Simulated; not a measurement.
A starting guess for TeO₃:

```yaml
crystal:
  lattice:
    - [3.88000, 0.00000, 0.00000]
    - [0.00000, 3.88000, 0.00000]
    - [0.00000, 0.00000, 3.88000]
  atoms:
    - { symbol: Te, position: [0.00000, 0.00000, 0.00000] }
    - { symbol: O, position: [0.50000, 0.00000, 0.00000] }
    - { symbol: O, position: [0.00000, 0.00000, 0.50000] }
    - { symbol: O, position: [0.00000, 0.50000, 0.00000] }
```

Problem. What pressure does the unnamed program at the r²SCAN level (PAW) find here?

Solution. -11.1 GPa.

Problem. Cell and atoms are relaxed under the start's symmetry. What changes?

Solution. The volume shrinks by 8.6 % and the energy changes by -53 meV/atom; space group Pm-3m. Structure at the end of this first relaxation, on a coarse k-mesh:
```yaml
crystal:
  lattice:
    - [3.76545, 0.00000, 0.00000]
    - [0.00000, 3.76545, 0.00000]
    - [0.00000, 0.00000, 3.76545]
  atoms:
    - { symbol: Te, position: [0.00000, 0.00000, 0.00000] }
    - { symbol: O, position: [0.50000, 0.00000, 0.00000] }
    - { symbol: O, position: [0.00000, 0.00000, 0.50000] }
    - { symbol: O, position: [0.00000, 0.50000, 0.00000] }
```

The start of the workflow was typed in or built on a structure type; neither database checked (COD, Materials Project) lists it. COD files the formula under space group No. 167. Whether it is the stable phase at ambient conditions was not checked. The r²SCAN relaxation kept the symmetry of its start; whether a distortion lowers the energy is not shown. Spin–orbit coupling is left out wherever it is not named.

Potentials: the earlier of the program's two PAW sets. The files were generated under PBE; for other functionals the program regenerates the frozen cores, and for LDA and PBEsol the local potential too.
